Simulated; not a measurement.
In plane-wave PAW r²SCAN, AlN in the rock salt structure (Fm-3m) relaxes to a = 4.038 Å. Al has 6 nearest neighbours from 2.02 Å (octahedral); N has 6 nearest neighbours from 2.02 Å (octahedral). Against the elements it lies at -1.46 eV/atom, with no fitted shifts.

It is gapped at this level: 5.52 eV (indirect). The valence maximum lies at Γ and the conduction minimum at X (3 equivalent valleys). The screened hybrid HSE06 puts the gap at 6.08 eV. The electron mass is 0.34, 0.34, 0.57 mₑ (principal values).

An equation-of-state fit gives a bulk modulus of 276 GPa. The relaxed-ion elastic constants in GPa are C11 = 467, C12 = 181, C44 = 339. The elastic constants imply a Debye temperature near 1230 K. Perturbation theory gives ε∞ = 4.75. Letting the ions move raises it to ε0 = 17.9. Born charges are Al +2.97, N -2.97 e. The phonon dispersion is stable (no imaginary branch). Without the LO–TO term the highest mode at Γ lies at 466 cm^-1. Bader charges are Al +2.54, N -2.54 e.

This is a known high-pressure phase of the composition, computed here at zero pressure and temperature. The r²SCAN relaxation kept the symmetry of its start. The references are the lowest solids computed at this level, not always the standard phases (solids in place of the gases).

Potentials: the later of the program's two PAW sets.
